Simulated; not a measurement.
Relaxed-ion elastic tensor of Ge₃N₄ in space group P6_3/m (No. 176; Ge on 6h, N on 2c, N on 6h) in GPa (Voigt order), r²SCAN (plane waves, PAW); density 5.27 g/cm³, 12.33 Å³ per atom.

```
      1     2     3     4     5     6
-  ----  ----  ----  ----  ----  ----
1   319   164  97.4   0.0   0.0   0.0
2   164   319  97.4   0.0   0.0   0.0
3  97.4  97.4   436   0.0   0.0   0.0
4   0.0   0.0   0.0  72.5   0.0   0.0
5   0.0   0.0   0.0   0.0  72.5   0.0
6   0.0   0.0   0.0   0.0   0.0  77.5
```

Problem. Is the crystal mechanically stable?

Solution. Yes: the smallest eigenvalue of C is 72.5 GPa.

Problem. Work out the Voigt, Reuss and Hill averages.

Solution. K_V = 199, K_R = 199, K_H = 199; G_V = 92.2, G_R = 83.8, G_H = 88.0 GPa.

Problem. Give Young's modulus, Poisson's ratio, Pugh's ratio and the universal anisotropy index.

Solution. E = 9KG/(3K + G) = 230 GPa; ν = 0.31; K/G = 2.26 (ductile by the Pugh limit of 1.75); A_U = 5G_V/G_R + K_V/K_R − 6 = 0.50.

Problem. Estimate the sound speeds and the Debye temperature.

Solution. v_l = √((K + 4G/3)/ρ) = 7750 m/s, v_t = √(G/ρ) = 4090 m/s, mean 4570 m/s; Θ = (h/k)(3n/4πV)^(1/3) v_m = 589 K.

Problem. Solve the Christoffel equation for the three sound speeds along x, y, z.

Solution. Eigenvalues of C_ijkl n_j n_l equal ρv². In km/s, slowest first: x 3.71, 3.83, 7.78; y 3.71, 3.83, 7.78; z 3.71, 3.71, 9.09.

Problem. How much does each axis shrink under pressure?

Solution. Linear compressibilities β_i = Σ_j S_ij (j = 1 to 3): x 1.8, y 1.8, z 1.5 per TPa.

The r²SCAN relaxation kept the symmetry of its start; phonons on a q-mesh show no instability.

Potentials: the later of the program's two PAW sets.
